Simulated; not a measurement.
Li (fcc, Cu type)

```
Li
1.0
    0.00000     2.16108     2.16108
    2.16108     0.00000     2.16108
    2.16108     2.16108     0.00000
Li
1
Direct
  0.00000   0.00000   0.00000
```

The slice is a {100} plane (indices of the conventional cell) through the point (0.000, 0.000, 0.000) (fractional), spanned by u = [100] and v = [0 1 -1] in vectors of this cell: u (3.06 Å) and v (3.06 Å, at 90° to u). It covers one period; positions are fractions (u, v).

The numbers are results of PBE (plane waves to 420 eV, PAW, scalar-relativistic), not measurements. k mesh 18×18×18. These are valence fields of a PAW run, semicore shells included where kept as valence: close to a nucleus they are smooth pseudo fields. Li was relaxed with its symmetry unable to fall. This is one of several known forms of Li; the measured ambient cells at hand have space group No. 229.

Problem. What is the ELF at the midpoint of the shortest Li–Li line in this plane (3.06 Å)?

Solution. 0.55.

Problem. What is the valence density on the shortest Li–Li line in this plane (3.06 Å), at its midpoint?

Solution. 0.05 e/Å³.

Problem. Sketch the electrostatic potential energy of an electron, from the cell's mean on this plane as a map.

Solution. 
```
|xxxxxxxxxxxxxxxx003344555555443300xxxxxxxxxxxxxx|
|xxxxxxxxxxxxxxxx003344556655443300xxxxxxxxxxxxxx|
|xxxxxxxxxxxxxxxx114455666666554411xxxxxxxxxxxxxx|
|xxxxxxxxxxxxxx0033446666776666443300xxxxxxxxxxxx|
|xxxxxxxxxxxxxx2244556677777766554422xxxxxxxxxxxx|
|xxxxxxxxxxxx11335566777788777766553311xxxxxxxxxx|
|xxxxxxxx0022335566778888888888776655332200xxxxxx|
|000000113344556677888888998888887766554433110000|
|222233444455667788889999999999888877665544443322|
|444455556666778888999999999999998888776666555544|
|555555666677778888999999999999998888777766665555|
|555566667777888899999999999999999988887777666655|
|555555666677778888999999999999998888777766665555|
|444455556666778888999999999999998888776666555544|
|222233444455667788889999999999888877665544443322|
|000000113344556677888888998888887766554433110000|
|xxxxxxxx0022335566778888888888776655332200xxxxxx|
|xxxxxxxxxxxx11335566777788777766553311xxxxxxxxxx|
|xxxxxxxxxxxxxx2244556677777766554422xxxxxxxxxxxx|
|xxxxxxxxxxxxxx0033446666776666443300xxxxxxxxxxxx|
|xxxxxxxxxxxxxxxx114455666666554411xxxxxxxxxxxxxx|
|xxxxxxxxxxxxxxxx003344556655443300xxxxxxxxxxxxxx|
|xxxxxxxxxxxxxxxx003344555555443300xxxxxxxxxxxxxx|
|xxxxxxxxxxxxxxxx002244555555442200xxxxxxxxxxxxxx|
```
Scale: ten equal steps from -0.40 (start of '0') to 4.09 (end of '9'), in the order '0123456789'. Values: electrostatic potential energy of an electron, from the cell's mean, in eV. The map has 24 points along u (two characters each, u = 0 at the left) and 24 along v (v = 0 in the bottom row). Points within 1 Å of a nucleus are blanked (x), as the pseudised field means little there. The zero, the cell's mean, hangs on the PAW cores.
